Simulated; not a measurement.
Input file for the program:

Input:
```yaml
crystal:
  lattice:
    - [0.0, 1.9510724167, 1.9510724167]
    - [1.9510724167, 0.0, 1.9510724167]
    - [1.9510724167, 1.9510724167, 0.0]
  atoms:
    - { symbol: Pd, position: [0.0, 0.0, 0.0] }
kpoints:
  mp_grid: { grid: [18, 18, 18] }
hamiltonian:
  xc: r2scan
  dispersion: d4
  pseudopotentials: { paw: { folder: ./paw }, kind: paw }
scf:
  occupations: { method: gaussian, width: 0.1 }
relax:
  f_tol: 0.01
  max_steps: 60
  cell: { stress_tol: 0.015 }
output: { eigenvalues: true }
```

Output (shortened):

```
Pseudopotential: Pd, paw, valence charge 18
Functional definition: r2SCAN
Crystal: 1 atoms, lattice volume = 14.854 Å³
Basis set: ecut = 500 eV, 339 PW (Γ), exchange–correlation on 96×96×96 points (64 copies of the dense FFT grid, shifted against one another)
Bands: 13, of which v1, the nominal top of the filled ones, is band 9 counted from 1 (8 counted from 0)
Symmetry: 48 space group operations
Space group: Fm-3m (ITA 225), of the structure as read, at distance tolerance 2.5e-5 Å
k-points: 195 of 5832
SCF iter   1: F=—  HF=-6986.512208 eV  |F-HF|=—  |Δ(HF+E_count)|=         —  Δρ=1.29e-1  dr2=2.48e0  dr2_τ=3.60e-2  ethr=3.10e-3  ⟨swp⟩=5.1  Hψ=13325  notcnv=0
preconditioner: auto → none
SCF iter   2: F=—  HF=-6985.910187 eV  |F-HF|=—  |Δ(HF+E_count)|=   6.02e-1  Δρ=4.60e-2  dr2=2.86e-1  dr2_τ=3.70e-2  ethr=3.10e-3  ⟨swp⟩=2.8  Hψ=6354  notcnv=0
SCF iter   3: F=—  HF=-6985.922232 eV  |F-HF|=—  |Δ(HF+E_count)|=   1.20e-2  Δρ=1.28e-2  dr2=1.82e-2  dr2_τ=1.00e-3  ethr=1.59e-3  ⟨swp⟩=2.7  Hψ=4259  notcnv=0
SCF iter   4: F=—  HF=-6985.930980 eV  |F-HF|=—  |Δ(HF+E_count)|=   8.75e-3  Δρ=2.53e-3  dr2=7.29e-4  dr2_τ=3.90e-5  ethr=1.01e-4  ⟨swp⟩=2.0  Hψ=4160  notcnv=0
SCF iter   5: F=—  HF=-6985.930957 eV  |F-HF|=—  |Δ(HF+E_count)|=   2.28e-5  Δρ=2.58e-4  dr2=9.03e-6  dr2_τ=4.97e-7  ethr=4.05e-6  ⟨swp⟩=2.4  Hψ=4170  notcnv=0
SCF iter   6: F=—  HF=-6985.930959 eV  |F-HF|=—  |Δ(HF+E_count)|=   1.85e-6  Δρ=5.00e-5  dr2=3.66e-7  dr2_τ=8.38e-9  ethr=5.02e-8  ⟨swp⟩=2.0  Hψ=3446  notcnv=0
SCF iter   7: F=-6985.930959 eV  HF=-6985.930959 eV  |F-HF|=4.72e-10  |Δ(HF+E_count)|=   4.01e-8  Δρ=3.07e-6  dr2=1.37e-9  dr2_τ=1.02e-11  ethr=5.56e-10  ⟨swp⟩=5.0  Hψ=11101  notcnv=0
SCF 1 converged in 7 iterations: F = -6985.930959 eV  dr2 = 1.37e-9
relax step   1: F+E_penalty+E_count = -6985.93095914 eV  Δ(F+E_penalty+E_count) = +0.000e0 eV  max|allowed force component| = 0.000e0 eV/Å  Δτ_max = 0.0000 Å  P = -0.389 GPa  Ω = 14.854 Å³  (7 SCF iters, dr2 threshold 1.00e-7 eV, accepted)
Crystal: 1 atoms, lattice volume = 14.801 Å³
iter 1 solved again at ethr=3.85e-7 eV; its pass at ethr=3.10e-3 eV (dr2=6.92e-5 eV) is discarded
SCF iter   1: F=—  HF=-6985.930688 eV  |F-HF|=—  |Δ(HF+E_count)|=         —  Δρ=7.11e-4  dr2=7.73e-5  dr2_τ=2.04e-4  ethr=3.85e-7  ⟨swp⟩=2.2  Hψ=15573  notcnv=0
preconditioner: auto → none
SCF iter   2: F=—  HF=-6985.931067 eV  |F-HF|=—  |Δ(HF+E_count)|=   3.78e-4  Δρ=7.44e-4  dr2=6.77e-5  dr2_τ=5.53e-6  ethr=3.85e-7  ⟨swp⟩=2.0  Hψ=3796  notcnv=0
SCF iter   3: F=—  HF=-6985.931048 eV  |F-HF|=—  |Δ(HF+E_count)|=   1.86e-5  Δρ=2.30e-4  dr2=5.27e-6  dr2_τ=2.73e-7  ethr=3.76e-7  ⟨swp⟩=2.3  Hψ=3552  notcnv=0
SCF iter   4: F=—  HF=-6985.931047 eV  |F-HF|=—  |Δ(HF+E_count)|=   8.95e-7  Δρ=8.73e-5  dr2=1.15e-6  dr2_τ=3.73e-8  ethr=2.93e-8  ⟨swp⟩=2.4  Hψ=4026  notcnv=0
SCF iter   5: F=—  HF=-6985.931047 eV  |F-HF|=—  |Δ(HF+E_count)|=   1.67e-7  Δρ=4.76e-5  dr2=3.36e-7  dr2_τ=7.94e-9  ethr=6.39e-9  ⟨swp⟩=1.0  Hψ=2535  notcnv=0
SCF iter   6: F=—  HF=-6985.931047 eV  |F-HF|=—  |Δ(HF+E_count)|=   4.56e-8  Δρ=2.72e-5  dr2=1.08e-7  dr2_τ=3.14e-9  ethr=5.56e-10  ⟨swp⟩=3.4  Hψ=6966  notcnv=0
SCF iter   7: F=-6985.931047 eV  HF=-6985.931047 eV  |F-HF|=1.50e-8  |Δ(HF+E_count)|=   1.90e-8  Δρ=1.24e-5  dr2=2.23e-8  dr2_τ=7.38e-10  ethr=5.56e-10  ⟨swp⟩=3.3  Hψ=7427  notcnv=0
SCF 2 converged in 7 iterations: F = -6985.931047 eV  dr2 = 2.23e-8
relax step   2: F+E_penalty+E_count = -6985.93104703 eV  Δ(F+E_penalty+E_count) = -8.789e-5 eV  max|allowed force component| = 0.000e0 eV/Å  Δτ_max = 0.0000 Å  P = +0.297 GPa  Ω = 14.801 Å³  energy of the carried Pulay correction = +7.210e-5 eV  (7 SCF iters, …
Crystal: 1 atoms, lattice volume = 14.824 Å³
iter 1 solved again at ethr=6.55e-8 eV; its pass at ethr=3.10e-3 eV (dr2=1.18e-5 eV) is discarded
SCF iter   1: F=—  HF=-6985.930970 eV  |F-HF|=—  |Δ(HF+E_count)|=         —  Δρ=2.95e-4  dr2=1.34e-5  dr2_τ=3.84e-5  ethr=6.55e-8  ⟨swp⟩=2.3  Hψ=15547  notcnv=0
preconditioner: auto → none
SCF iter   2: F=—  HF=-6985.931041 eV  |F-HF|=—  |Δ(HF+E_count)|=   7.11e-5  Δρ=3.19e-4  dr2=1.25e-5  dr2_τ=9.98e-7  ethr=6.55e-8  ⟨swp⟩=2.0  Hψ=3800  notcnv=0
SCF iter   3: F=—  HF=-6985.931037 eV  |F-HF|=—  |Δ(HF+E_count)|=   3.41e-6  Δρ=1.02e-4  dr2=1.06e-6  dr2_τ=5.39e-8  ethr=6.55e-8  ⟨swp⟩=2.3  Hψ=3596  notcnv=0
SCF iter   4: F=—  HF=-6985.931037 eV  |F-HF|=—  |Δ(HF+E_count)|=   1.88e-7  Δρ=3.81e-5  dr2=2.19e-7  dr2_τ=7.12e-9  ethr=5.89e-9  ⟨swp⟩=2.4  Hψ=4037  notcnv=0
SCF iter   5: F=-6985.931037 eV  HF=-6985.931037 eV  |F-HF|=4.30e-8  |Δ(HF+E_count)|=   3.18e-8  Δρ=2.10e-5  dr2=6.57e-8  dr2_τ=1.55e-9  ethr=5.56e-10  ⟨swp⟩=3.2  Hψ=6937  notcnv=0
SCF 3 converged in 5 iterations: F = -6985.931037 eV  dr2 = 6.57e-8
relax step   3: F+E_penalty+E_count = -6985.93103695 eV  Δ(F+E_penalty+E_count) = +1.008e-5 eV  max|allowed force component| = 0.000e0 eV/Å  Δτ_max = 0.0000 Å  P = -0.002 GPa  Ω = 14.824 Å³  energy of the carried Pulay correction = +4.094e-5 eV  (5 SCF iters, …
Crystal: 1 atoms, lattice volume = 14.824 Å³
iter 1 solved again at ethr=6.15e-8 eV; its pass at ethr=3.10e-3 eV (dr2=1.11e-5 eV) is discarded
SCF iter   1: F=—  HF=-6985.931002 eV  |F-HF|=—  |Δ(HF+E_count)|=         —  Δρ=2.31e-5  dr2=7.05e-8  dr2_τ=4.53e-9  ethr=6.15e-8  ⟨swp⟩=2.9  Hψ=20071  notcnv=0
preconditioner: auto → none
SCF iter   2: F=—  HF=-6985.931002 eV  |F-HF|=—  |Δ(HF+E_count)|=   3.20e-8  Δρ=1.02e-5  dr2=9.77e-9  dr2_τ=2.79e-9  ethr=3.91e-10  ⟨swp⟩=2.2  Hψ=3929  notcnv=0
SCF iter   3: F=—  HF=-6985.931002 eV  |F-HF|=—  |Δ(HF+E_count)|=   1.79e-9  Δρ=3.15e-6  dr2=4.45e-10  dr2_τ=2.76e-10  ethr=5.43e-11  ⟨swp⟩=2.1  Hψ=3523  notcnv=0
SCF iter   4: F=—  HF=-6985.931002 eV  |F-HF|=—  |Δ(HF+E_count)|=  8.44e-10  Δρ=6.49e-7  dr2=6.02e-11  dr2_τ=2.55e-12  ethr=2.47e-12  ⟨swp⟩=2.0  Hψ=4122  notcnv=0
SCF iter   5: F=—  HF=-6985.931002 eV  |F-HF|=—  |Δ(HF+E_count)|=  1.27e-11  Δρ=2.00e-7  dr2=5.82e-12  dr2_τ=1.24e-13  ethr=3.34e-13 (applied; sched 1.00e-12)  ⟨swp⟩=2.2  Hψ=3448  notcnv=0
SCF iter   6: F=-6985.931002 eV  HF=-6985.931002 eV  |F-HF|=0.00e0  |Δ(HF+E_count)|=  9.09e-13  Δρ=2.35e-8  dr2=8.00e-14  dr2_τ=1.51e-15  ethr=1.00e-12  ⟨swp⟩=4.0  Hψ=8256  notcnv=0
SCF 4 converged in 6 iterations: F = -6985.931002 eV  dr2 = 8.00e-14
relax step   4: F+E_penalty+E_count = -6985.93100179 eV  Δ(F+E_penalty+E_count) = +3.516e-5 eV  max|allowed force component| = 0.000e0 eV/Å  Δτ_max = 0.0000 Å  P = -0.003 GPa  Ω = 14.824 Å³  stress off target by 3.05e-3 GPa  SCF on the basis re-selected at …
basis re-selected at this cell: Δ(F+E_penalty+E_count) = +3.516e-5 eV, ΔP = -0.002 GPa vs the last step
SCF converged after 6 iterations
Stability not checked: this state was not tested for a lower state beside it, because too few of the mixer's solves of this state at the end of the SCF gave a …
Free energy (F): -6985.931002 eV
Harris-Foulkes:  -6985.931002 eV  (|F-HF|=0.00e0)
Internal energy: -6985.920190 eV  (E = F + TS)
E sigma→0 (E₀):  -6985.925596 eV
Entropy (-TS):   -0.010812 eV (-10.812 meV/atom)
Fermi energy:    19.278150 eV
--- Per-component energies (eV) ---
  E_band       = -159.602611
  E_kinetic    = 450.673418
  E_local      = -1845.718419  (includes V_loc(G=0)·N_el)
  E_nonlocal   = 371.338622
  E_hartree    = 744.252686
  E_xc         = -130.211058
  E_vxc        = -189.691156  (∫ρ·V_xc dr)
  E_paw        = -3832.898513  (= ΣΔE_a)
  E_vpaw       = -448.875275  (= ΣTr[D̂ρ^β])
  E_aug_tail   = 0.000168  (compensation charges beyond the density's cutoff)
  E_vtau       = 14.164643  (kinetic-family band-sum trace: ∫τ·v_τ [+ j·A + Jᵃ·Aᵃ] dr)
  E_ewald      = -2742.736751
  E_disp       = -0.168261  (pairwise vdW)
  E_core_change = -0.452083  (= ΣΔE_core)
  E_smearing   = -0.010812  (= −TS)
  E_closure    =  0.000000  (closes the sum)
  Σ components = -6985.931002   (vs F -6985.931002, Δ=0.00e0)
  [band-id]    e_kinetic+e_local+e_nonlocal+2·e_hartree+e_vxc+e_vpaw+e_augmentation_tail+e_vtau = -159.602627   (vs E_band -159.602611, Δ=-1.56e-5)
--- Forces (eV/Å), atoms counted from 1 ---
  atom   1  Pd     0.00000000     0.00000000     0.00000000
  max |Σ_I F_I| component: 0.0 eV/Å
--- Stress (GPa, compression-positive) ---
       -0.003052       0.000000       0.000000
        0.000000      -0.003052       0.000000
        0.000000       0.000000      -0.003052
  P = ⅓ Tr σ = -0.0031 GPa (-0.031 kbar)
--- Band table (eV; the first three rows and the last of 195) ---
  k-point 0: bands = ["-67.1262", "-31.7939", "-31.7939", "-31.7939", "12.2162", "16.3920", "16.3920", "16.3920", "17.9835", "17.9835", "37.0421", "41.9344", "41.9344"]
  k-point 1: bands = ["-67.1245", "-31.8070", "-31.7958", "-31.7958", "12.3319", "16.3516", "16.4322", "16.4322", "17.9642", "17.9642", "37.1643", "41.2066", "42.0682"]
  k-point 2: bands = ["-67.1195", "-31.8447", "-31.8011", "-31.8011", "12.6651", "16.2523", "16.5368", "16.5368", "17.9251", "17.9251", "37.4407", "39.6887", "42.4506"]
  k-point 194: bands = ["-67.0489", "-32.0975", "-32.0551", "-31.9567", "14.8442", "15.4922", "16.2608", "17.9565", "19.5864", "27.9093", "29.4515", "30.2296", "31.5113"]
--- Relaxed structure (3 steps of the walk, 3 accepted, 1 SCFs on fresh bases) ---
  F+E_penalty+E_count = -6985.93100179 eV   max|allowed force component| = 0.000e0 eV/Å   (the final SCF, on the basis selected at the relaxed cell)
  cell:  # Å, volume = 14.8241 Å³
    - [0.0, 1.9497501763519975, 1.9497501763519975]
    - [1.9497501763519975, 0.0, 1.9497501763519975]
    - [1.9497501763519975, 1.9497501763519975, 0.0]
  atoms:
    - { symbol: Pd, position: [0.0, 0.0, 0.0] }
```

Cost: very roughly 20 core-seconds on shared cores.

The cell was relaxed with r²SCAN+D4 under the symmetry of its start. The run is not spin-polarised. The pairwise dispersion correction was not fitted to metals. Spin–orbit coupling is left out wherever it is not named.

Potentials: the earlier of the program's two PAW sets. The files were generated under PBE; for other functionals the program regenerates the frozen cores, and for LDA and PBEsol the local potential too.

The program is a plane-wave DFT code.
